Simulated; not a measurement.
**Scan of one atom of the cell for SiSe2 (SiS2 type, space group Ibam)**

Starting cell, SiSe2 (SiS2 type, space group Ibam):

```yaml
crystal:
  lattice:
    - [-3.14954, 4.65342, 2.92796]
    - [3.14954, -4.65342, 2.92796]
    - [3.14954, 4.65342, -2.92796]
  atoms:
    - { symbol: Se, position: [0.87181, 0.79473, 0.66653] }
    - { symbol: Se, position: [0.37181, 0.70527, 0.07708] }
    - { symbol: Se, position: [0.62819, 0.29473, 0.92292] }
    - { symbol: Se, position: [0.12819, 0.20527, 0.33347] }
    - { symbol: Si, position: [0.75000, 0.75000, 0.00000] }
    - { symbol: Si, position: [0.25000, 0.25000, 0.00000] }
```

In each cell atom 6 (Si, nearest neighbour Se at 2.289 Å; its periodic images, 5.9 Å or more away, move with it) moves by s·(0.577, 0.577, 0.577) (along Cartesian [111]), the rest being held.

Level of theory: PBEsol (plane waves to 420 eV, PAW, scalar-relativistic). k mesh 6×6×6 (Γ-centred), Fermi-Dirac smearing 0.05 eV. The energy includes the smearing's −TS. Stress and pressure are positive under compression. F∥ is the force on the atom along that direction. F⊥ is the part of the force across the line. SiSe2 was relaxed with its symmetry unable to fall. The PAW data are the program's earlier set. ΔE is measured from the undisplaced structure.

```tsv
s (Å)	ΔE (eV/cell)	F∥ (eV/Å)	P (GPa)	|F⊥| (eV/Å)
-0.460	2.675	15.370	4.91	1.726
-0.368	1.512	10.194	2.80	1.138
-0.276	0.757	6.415	1.40	0.734
-0.184	0.302	3.628	0.55	0.442
-0.092	0.068	1.552	0.12	0.208
0.000	0.000	0.000	0.00	0.000
0.092	0.056	-1.151	0.09	0.208
0.184	0.202	-1.981	0.34	0.430
0.276	0.412	-2.537	0.67	0.677
0.368	0.661	-2.850	1.04	0.951
0.460	0.929	-2.944	1.40	1.253
```

Read from the data:

| Property | Value |
|---|---|
| Energy at s = 0.460 Å | 929 meV/cell |
| Force along the line at s = -0.460 Å | 15.4 eV/Å |
| Symmetry of the curve | not even: the negative side lies higher at ±0.460 Å |
| Shape of the curve | a single well with its minimum at or next to zero displacement |
| Force constant k = d²E/ds² at s = 0 (finite differences) | 14.5 eV/Å² |
| Harmonic estimate at the end of the scan | ½ks² = 1535 meV/cell against the computed 929 meV/cell, so the well is softer than harmonic there |

The 11 points together took around 20 core-minutes (rough).

(For displaced atoms, the force is minus the slope of the energy, and its curvature is a force constant, which sets phonon frequencies.)
